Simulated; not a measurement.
BAs (zinc blende, F-43m) under volume change, the unnamed program at the r²SCAN level (PAW), scaled uniformly.

| V (Å³/atom) | E − E(relaxed) (meV/atom) | P (GPa) | gap on the k-mesh (eV) |
|---|---|---|---|
| 12.454 | 57.1 | 16.07 | 1.27 |
| 12.864 | 24.0 | 9.88 | 1.31 |
| 13.275 | 5.7 | 4.56 | 1.34 |
| 13.685 | 0.0 | 0.00 | 1.37 |
| 14.096 | 5.2 | -3.93 | 1.40 |
| 14.506 | 19.6 | -7.29 | 1.43 |
| 14.917 | 42.1 | -10.18 | 1.46 |

### Question
What does a third-order Birch–Murnaghan fit give for V₀, B₀ and B′?

### Answer
V₀ = 13.69 Å³/atom, B₀ = 141 GPa, B′ = 4.1.

### Question
How does the gap respond to pressure near equilibrium?

### Answer
dE_g/d ln V ≈ 1.0 eV, so dE_g/dP = −(dE_g/d ln V)/B₀ ≈ -7.3 meV/GPa (for the gap sampled on this mesh).

The cell was relaxed with r²SCAN under the symmetry of its start; phonons on a q-mesh show no instability. Scalar-relativistic: spin–orbit coupling is off unless named, which matters more the heavier the elements.

Potentials: the later of the program's two PAW sets.
